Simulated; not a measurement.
## Competing defect configurations in zincblende SiC, charge +2

Calculated with an electronic-structure code (density functional theory, PAW, plane waves); no spin–orbit coupling unless a column names it. Supercell Si32C33, charge +2, a = 8.714 Å, b = 8.714 Å, c = 8.714 Å, α = 90.00°, β = 90.00°, γ = 90.00°, the single k point (¼, ¼, ¼) without its symmetry partners. All starts hold the same atoms, so total energies compare directly. Each was relaxed with PBEsol in a fixed cell.

Starts (places in fractions of the cell):
- start 1: an added C started as a split pair with a C atom at (0.625, 0.625, 0.625)
- start 2: C started in the widest void at (0.500, 0.500, 0.750)

Question: Which start is likely to end lowest, and by about how much?

Answer: PBEsol: start 1, by 0.85 eV over the next.

```
  start  PBEsol energy above the lowest (eV)  moment (μB; PBEsol)       nearest atoms at the end (Å)
start 1                                 0.00                  0.0  C 1.25, Si 1.98, Si 1.98, Si 1.98
start 2                                 0.85                  0.0    C 1.63, C 1.63, C 1.63, Si 1.97
```

By PBEsol the Boltzmann weight of the second against the lowest is about 5e-05 at 1000 K, before site counts and vibrations.

Nearest atoms count from the first placed atom, else from the first vacant site. Each end is a point of small forces, not tested as a minimum, and a lower structure may exist that no start reached.

Time and hardware: 3 timed runs behind this (inputs of 65 atoms) needed 47 to 73 s of wall time each, on 7 threads of Arm Neoverse V2. Of these: PBEsol relaxation, 73 s. Launch command: `dft run in.yaml --threads 7 --pin off --max-ram 13300MiB --runs-dir r --events-out ev --progress --plain`. The hosts were shared, and the program was a development build.
